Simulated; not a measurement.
MgS:
```
MgS
1.0
    0.00000     2.84862     2.84862
    2.84862     0.00000     2.84862
    2.84862     2.84862     0.00000
Mg S
1 1
Direct
  0.00000   0.00000   0.00000
  0.25000   0.25000   0.25000
```

Relaxed with PBE. Special points in fractions of this cell's reciprocal vectors: Γ (0.000, 0.000, 0.000); X (0.500, 0.000, 0.500); U (0.625, 0.250, 0.625); K (0.375, 0.375, 0.750); L (0.500, 0.500, 0.500); W (0.500, 0.250, 0.750).

Task: List the band energies nearest the valence-band maximum at these points for plane-wave PAW PBE.

Result: In eV from the valence-band maximum; about four levels below and three above (degenerate sets whole), none deeper than 8.9 eV; points with the same levels are listed once.

```json
[
 {"k": "Γ", "below": "0.00 0.00 0.00", "above": "3.37 7.89 7.89 7.89"},
 {"k": "X", "below": "-2.75 -1.00 -1.00", "above": "3.90 5.62 10.99"},
 {"k": "U", "below": "-2.43 -1.82 -0.79", "above": "4.83 6.91 9.45"},
 {"k": "L", "below": "-3.06 -0.32 -0.32", "above": "5.05 7.60 7.60"},
 {"k": "W", "below": "-2.26 -1.78 -1.28", "above": "5.52 7.79 8.15"}
]
```

Space group F-43m (zinc blende). The first step of the workflow began from a Materials Project structure, measured or hypothetical; the Crystallography Open Database copy checked does not list it. COD files the formula under space group No. 225, so this cell is another polymorph or a model. Whether it is the stable phase at ambient conditions was not checked. The PBE relaxation kept the symmetry of its start; whether a distortion lowers the energy is not shown.

Potentials: the later of the program's two PAW sets.
